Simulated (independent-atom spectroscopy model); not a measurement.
X-ray fluorescence of ThV₂SeO₉

Material: ThV₂SeO₉, density 4.996 g/cm³ (from a DFT-relaxed cell). Calculated with the Sherman equation for a thick sample under monochromatic light: primary fluorescence only, ideal detector. Only a fixed set of main lines is modelled (Kα, Kβ; from Sc Lℓ, Lη, Lα, Lβ1-4,6,15, Lγ1-3; from Gd Mα and Mβ, which are rough), and Siegbahn partners within 80 eV are merged at their weighted mean. Lines under 1 keV or 0.3 % are left out.

Input settings:

```yaml
task: "xrf"
elements: ["Th", "V", "Se", "O"]
counts: [1, 2, 1, 9]
density: 4.996   # g/cm^3
photon_energy: 8.048   # keV
incidence_angle: 90   # deg
take_off_angle: 30   # deg
```

Conditions: 8.048 keV photons, incidence 90°, take-off 30° from the surface.

```
energy (keV)  assignment  relative intensity  depth (μm)
       2.996    Th Mα1,2                23.9         1.5
       3.147       Th Mβ                17.7         1.7
       4.950     V Kα1,2               100.0         1.9
       5.427     V Kβ1,3                15.5         2.2
```

The depth is the 1/e sampling depth of each line in this geometry.

No peak is listed for Se, O: its lines are not excited, lie outside the range or fall under the cut.
